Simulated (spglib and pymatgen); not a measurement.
La2CuO4: a form to analyse

The cell below is in an arbitrary setting: basis, origin, orientation and order of atoms are not standard.

```yaml
crystal:
  lattice:
    - [5.05185, -4.30551, 2.63409]
    - [2.52832, -3.85024, 5.45713]
    - [-3.81078, 0.30479, -6.03176]
  atoms:
    - { symbol: Cu, position: [0.08460, 0.59854, 0.57212] }
    - { symbol: La, position: [0.44549, 0.59854, 0.21123] }
    - { symbol: La, position: [0.72371, 0.59854, 0.93301] }
    - { symbol: O, position: [0.58460, 0.09854, 0.57212] }
    - { symbol: O, position: [0.89837, 0.59854, 0.75835] }
    - { symbol: O, position: [0.27083, 0.59854, 0.38589] }
    - { symbol: O, position: [0.08460, 0.09854, 0.07212] }
```

Question: Find the space group, the conventional cell and the occupied Wyckoff positions.

Answer: Tetragonal, point group 4/mmm, Pearson symbol tI14; the primitive cell holds 7 atoms. Sites, in one of the equivalent choices of origin:

Space group I4/mmm (No. 139); a = 3.814 Å, b = 3.814 Å, c = 13.225 Å, α = 90.00°, β = 90.00°, γ = 90.00°

| atom | site | symmetry | x | y | z |
|---|---|---|---|---|---|
| La | 4e | 4mm | 0.0000 | 0.0000 | 0.3609 |
| Cu | 2a | 4/mmm | 0.0000 | 0.0000 | 0.0000 |
| O | 4c | mmm. | 0.0000 | 0.5000 | 0.0000 |
| O | 4e | 4mm | 0.0000 | 0.0000 | 0.1862 |

Structure: Materials Project mp-19735, relaxed with DFT. Worked out with spglib and pymatgen to 0.01 Å.
